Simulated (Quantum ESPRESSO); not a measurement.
**Electric field gradients in BaTiO$_{3}$ (changed cell)**

```
CELL_PARAMETERS angstrom
      3.96760     0.00000     0.00000
      0.00000     3.96760     0.00000
      0.00000     0.00000     4.08783
ATOMIC_POSITIONS crystal
  Ba 0.50000 0.50000 0.50000
  Ti 0.00000 0.00000 0.00000
  O  0.50000 0.00000 0.00000
  O  0.00000 0.50000 0.00000
  O  0.00000 0.00000 0.50000
```
The cell was made here from a computed Materials Project entry: strained by +2 % along the cube axis and by -1 % across it, atoms relaxed (PBE without dispersion, pw.x of a modified build of Quantum ESPRESSO, symmetry kept). The parent is BaTiO3 in Pm-3m. Stability against distortions was not tested. The run has no spin polarisation.

Computed: field gradients by the PAW reconstruction of the field gradient on a scalar-relativistic PBE ground state (Quantum ESPRESSO, JTH datasets), 22.5 Ha, k-mesh 6×6×6 through Γ.

| site | site symmetry | Vzz (10²¹ V/m²) | η_Q | ∣C_Q∣ (MHz) |
|---|---|---|---|---|
| Ba (atom 1) | 4/mmm | 0.66 | 0.00 | 3.93 (¹³⁷Ba) |
| Ti (atom 2) | 4/mmm | 2.79 | 0.00 | 20.4 (⁴⁷Ti) |
| O1 (atoms 3, 4) | mmm | 2.05 | 0.50 | 1.27 (¹⁷O) |
| O2 (atom 5) | 4/mmm | 3.42 | 0.00 | 2.12 (¹⁷O) |

Quadrupole moments taken as inputs (sizes, barn, from the tables of PySCF and pymatgen): ¹³⁷Ba 0.245, ⁴⁷Ti 0.302, ¹⁷O 0.0256.

Principal values are ordered |Vxx| ≤ |Vyy| ≤ |Vzz|, η = (Vxx − Vyy)/Vzz, and C_Q = eQVzz/h is given by its size. Cores are frozen. Against all-electron runs on small test molecules, this scheme's |Vzz| missed by −2 to +6 % on O. Ba, Ti had no test against all-electron runs. Spin–orbit coupling is left out, a limit on Ba. Static lattice: thermal averaging is not included.
